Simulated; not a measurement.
A starting guess for AlRh:

```xyz
2
Lattice="2.6567 0.0000 0.0000 0.0000 2.6567 0.0000 0.0000 0.0000 3.4822" Properties=species:S:1:pos:R:3 pbc="T T T"
Al     1.3284     1.3284     1.7411
Rh     0.0000     0.0000     0.0000
```

Problem. What pressure does PBEsol in a plane-wave PAW code find here?

Solution. 22.6 GPa.

Problem. Cell and atoms are relaxed under the start's symmetry. What changes?

Solution. The volume grows by 6.8 % and the energy changes by -272 meV/atom; the cell relaxes to the cubic CsCl type (Pm-3m). The small difference left between a and c, which makes it P4/mmm on paper, is of the size that the stress tolerance and the unequal k-mesh can leave. Structure at the end of this relaxation, on a 12×12×10 k-mesh:
```xyz
2
Lattice="2.9707 0.0000 0.0000 0.0000 2.9707 0.0000 0.0000 0.0000 2.9737" Properties=species:S:1:pos:R:3 pbc="T T T"
Al     1.4854     1.4854     1.4869
Rh     0.0000     0.0000     0.0000
```

The cell is a constructed one: a structure type filled with these elements; the Crystallography Open Database copy checked does not list it. Its standing as an ambient phase is unchecked. The cell was relaxed with PBEsol under the symmetry of its start; whether a distortion lowers the energy is not shown. The run is not spin-polarised.

Potentials: the earlier of the program's two PAW sets. The files were generated under PBE; for other functionals the program regenerates the frozen cores, and for LDA and PBEsol the local potential too.
